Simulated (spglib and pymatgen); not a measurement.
Space group P6/mmm (No. 191); a = b = 2.991 Å, c = 3.263 Å, α = β = 90.00°, γ = 120.00°

| atom | site | symmetry | x | y | z |
|---|---|---|---|---|---|
| Al | 1a | 6/mmm | 0.0000 | 0.0000 | 0.0000 |
| B | 2d | -6m2 | 0.3333 | 0.6667 | 0.5000 |

List all atoms of the conventional cell.

3 atoms, in fractional coordinates:

```csv
atom,x,y,z
Al,0.0000,0.0000,0.0000
B,0.3333,0.6667,0.5000
B,0.6667,0.3333,0.5000
```

Structure: Materials Project mp-944, relaxed with DFT. (spglib and pymatgen; tolerance 0.01 Å.)
